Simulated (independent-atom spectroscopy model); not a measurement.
## X-ray reflectivity of CdTe / MgF₂ / Sn / Fe / SiO₂

Model calculation of the specular X-ray reflectivity by Parratt recursion with Névot-Croce roughness and Henke factors; no beam divergence or background; θ is the grazing angle of incidence, not 2θ. Photon energy 6930.3 eV; layers from the top.

```csv
layer,density (g/cm³),thickness (nm),roughness of its top (nm)
CdTe,5.19,8.01,0.8
MgF₂,2.75,3.74,0.81
Sn,6.55,3.79,0.36
Fe,7.03,12.7,0.56
SiO₂,2.2,substrate,0.11
```

```
θ (°)  log₁₀ R
 0.09    -0.03
 0.13    -0.05
 0.17    -0.07
 0.21    -0.10
 0.25    -0.13
 0.29    -0.19
 0.33    -0.30
 0.37    -0.74
 0.41    -1.15
 0.45    -0.70
 0.49    -1.19
 0.53    -1.54
 0.57    -1.23
 0.61    -1.41
 0.65    -2.13
 0.69    -3.84
 0.73    -2.73
 0.77    -3.17
 0.81    -2.73
 0.85    -2.21
 0.89    -2.15
 0.93    -2.42
 0.97    -3.04
 1.01    -2.98
 1.05    -2.72
 1.09    -2.83
 1.13    -3.27
 1.17    -3.46
 1.21    -3.23
 1.25    -3.34
 1.29    -4.08
 1.33    -4.27
 1.37    -3.47
 1.41    -3.32
 1.45    -3.51
 1.49    -3.92
 1.53    -4.08
 1.57    -4.03
 1.61    -4.37
 1.65    -5.02
 1.69    -4.10
 1.73    -3.74
 1.77    -3.73
 1.81    -4.01
 1.85    -4.73
 1.89    -5.26
 1.93    -4.53
 1.97    -4.31
 2.01    -4.23
 2.05    -4.18
```

The reflectivity stays below one half from 0.33° on. Away from its ends the grid shows 10 minima deeper than 0.02 in log₁₀ R, and log₁₀ R is -4.2 at 2.05°.
